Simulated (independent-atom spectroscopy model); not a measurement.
## Microprobe k-ratios of NaP₂H₅O₆

Material: NaP₂H₅O₆, density 2.001 g/cm³ (from a DFT-relaxed cell). Simulated microprobe data: single-scattering Monte Carlo (8000 tracks, Dirac elastic cross sections, Joy-Luo stopping), k-ratios against notional pure-element standards, absorption on the way out, no fluorescence or Coster-Kronig feeding. H to Be give no line. Absorption of lines under 1 keV comes from tables that are poor there, so their k-ratios are uncertain by tens of per cent; lines near an edge of the matrix are ill-defined too.

Input settings:

```yaml
task: "epma"
elements: ["Na", "P", "H", "O"]
counts: [1, 2, 5, 6]
density: 2.001   # g/cm^3
beam_energy: 20.0   # keV
take_off_angle: 40   # deg
```

Beam 20 keV at normal incidence, take-off angle 40°.

```tsv
line	mass share (%)	k-ratio	k / mass fraction	escaping fraction	mean depth (nm)
Na Kα	12.4	0.0502	0.41	0.33	1600
P Kα	33.3	0.256	0.77	0.75	1500
O Kα	51.6	0.217	0.42	0.22	1700
```

Run: 0.72 s of CPU time on 1 thread of Intel(R) Xeon(R) Processor @ 2.60GHz (shared host), peak memory 0.87 GiB. The time includes the standards where they had not yet been cached.
